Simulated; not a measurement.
Given:

Yb:
```cif
data_Yb
_chemical_formula_sum 'Yb1'
_space_group_name_H-M_alt 'P 1'
_space_group_IT_number 1
_cell_length_a 3.45277
_cell_length_b 3.45277
_cell_length_c 3.45277
_cell_angle_alpha 109.471
_cell_angle_beta 109.471
_cell_angle_gamma 109.471
loop_
_space_group_symop_operation_xyz
  'x, y, z'
loop_
_atom_site_label
_atom_site_type_symbol
_atom_site_fract_x
_atom_site_fract_y
_atom_site_fract_z
_atom_site_occupancy
Yb1 Yb 0.00000 0.00000 0.00000 1
```

This is the PBEsol-relaxed structure.

Q: All from plane-wave PAW PBEsol, unless another level is named. Predict the density of states at the Fermi level.

A: 0.89 states/eV per atom (mean over ±0.08 eV).

Q: And the gap with spin–orbit coupling?

A: none (metallic).

Space group Im-3m (bcc (W type)). The workflow started from a Materials Project entry (that database holds measured and hypothetical structures alike); the Crystallography Open Database copy checked does not list it. It is not the phase usual at ambient conditions (space group No. 225). The PBEsol relaxation kept the symmetry of its start; its stability against distortions is not shown here. No spin polarisation was allowed. The 4f shell is in the valence. No Hubbard U is applied. Spin–orbit coupling is left out wherever it is not named.

Potentials: the earlier of the program's two PAW sets. The files were generated under PBE; for other functionals the program regenerates the frozen cores, and for LDA and PBEsol the local potential too.
